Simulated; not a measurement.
A starting guess for TePd:

```yaml
crystal:
  lattice:
    - [3.30520, 0.00000, 0.00000]
    - [0.00000, 3.30520, 0.00000]
    - [0.00000, 0.00000, 3.30520]
  atoms:
    - { symbol: Pd, position: [0.00000, 0.00000, 0.00000] }
    - { symbol: Te, position: [0.50000, 0.50000, 0.50000] }
```

Problem. What pressure does PBEsol in a plane-wave PAW code find here?

Solution. 11.7 GPa.

Problem. Cell and atoms are relaxed under the start's symmetry. What changes?

Solution. The volume grows by 8.1 % and the energy changes by -49 meV/atom; space group Pm-3m. Structure at the end of this first relaxation, on a coarse k-mesh:
```yaml
crystal:
  lattice:
    - [3.39212, 0.00000, 0.00000]
    - [0.00000, 3.39212, 0.00000]
    - [0.00000, 0.00000, 3.39212]
  atoms:
    - { symbol: Pd, position: [0.00000, 0.00000, 0.00000] }
    - { symbol: Te, position: [0.50000, 0.50000, 0.50000] }
```

A made-up cell: these elements were put on the sites of a structure type; neither database checked (COD, Materials Project) lists it. COD files the formula under space group No. 194. Its standing as an ambient phase is unchecked. Symmetry was held in the PBEsol relaxation; whether a distortion lowers the energy is not shown. The run is not spin-polarised. Spin–orbit coupling is left out wherever it is not named.

Potentials: the earlier of the program's two PAW sets. The files were generated under PBE; for other functionals the program regenerates the frozen cores, and for LDA and PBEsol the local potential too.
